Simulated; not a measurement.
NbTe2 (CdI2 type, P-3m1) at seven volumes, DFT-r²SCAN+D4 with PAW potentials, shape and atoms relaxed at each. One row is withheld.

```tsv
V (Å³/atom)	P (GPa)
25.061	3.76
25.887	2.15
26.713	0.88
27.540	0.00
28.366	?
29.192	-1.07
30.018	-1.30
```

**Question.** Fit the shown pressures and predict the withheld one.

**Answer.** P = (3/2)B₀(x^(7/2) − x^(5/2))[1 + (3/4)(B′ − 4)(x − 1)] with x = (V₀/V)^(2/3). Least squares on the six rows gives V₀ = 27.539 Å³/atom, B₀ = 25.1 GPa, B′ = 10.63. At V = 28.366, x = 0.9805 and P = -0.63 GPa. The run itself gave -0.64 GPa.

The workflow started from a Materials Project entry (that database holds measured and hypothetical structures alike); the Crystallography Open Database copy checked does not list it. COD files the formula under space group No. 12, so this cell is another polymorph or a model. Its standing as an ambient phase is unchecked. The r²SCAN+D4 relaxation kept the symmetry of its start; whether a distortion lowers the energy is not shown. Every run started ferromagnetic, the only order tried, not a proven ground state. The cells from 27.540 Å³/atom upwards kept a small moment on Nb (0.2 to 0.3 μB), while the three compressed cells ended without one, so the fit spans both states. The cell computed holds one magnetic atom, so no antiferromagnetic order was within reach. Other orbital occupations within this spin state were not tried. No Hubbard U is applied. Scalar-relativistic: spin–orbit coupling is off unless named, which matters more the heavier the elements.

Potentials: the later of the program's two PAW sets.
